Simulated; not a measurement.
PdS2 and its competing phases

All numbers below come from an electronic-structure code, DFT PBE, scalar-relativistic, plane waves, PAW. Settings: cutoff 420 eV, Γ-centred meshes spaced at most about 0.3 Å⁻¹, and about 0.25 Å⁻¹ or finer for metals (2π included), Gaussian smearing. No spin polarisation.

Formation energies are uncorrected and refer to the elements' standard structures at the same level.

Temperature and zero-point effects are left out. No dispersion correction is applied, so the spacing and binding between layers, chains or molecules are poorly described (Pbca), and this can change margins and order among such cells. The reference form of S is held partly by dispersion forces, which this level lacks.

The competitors are the elements and 5 reference phases of this chemical system (from databases or known types: Pd16S7, Pd3S, Pd4S, PdS, PdS2), relaxed at the same level; other known phases may be missing.

The candidate was reached from: random cell.

```
Pd S
1.0
     3.21721    0.00000    0.00000
     0.00000    3.82347    0.00000
     0.00000    0.00000    4.91853
Pd S
1 2
Direct
  0.50000 0.50000 0.50000
  0.50000 0.00000 0.20746
  0.50000 0.00000 0.79254
```

Question: Where does it stand against these competitors?

Answer: Not the lowest form: another structure of the same formula lies lower. Its formation energy is -0.010 eV/atom. The lowest competing phase at this composition is this:

| phase | space group | source | share of atoms | ΔE_f (eV/atom) |
| --- | --- | --- | --- | --- |
| PdS2 | Pbca (No. 61) | Materials Project | 1.0000 | -0.289 |

The candidate lies 0.28 eV/atom above this phase. The candidate matches no cell in the subsets of the Crystallography Open Database and the Materials Project at hand. The margin is far too high for a likely synthesis. Shaken at random and relaxed again it fell by 216 meV/atom, so it probably isn't a firm minimum. It holds S–S pairs (shortest 2.04 Å).
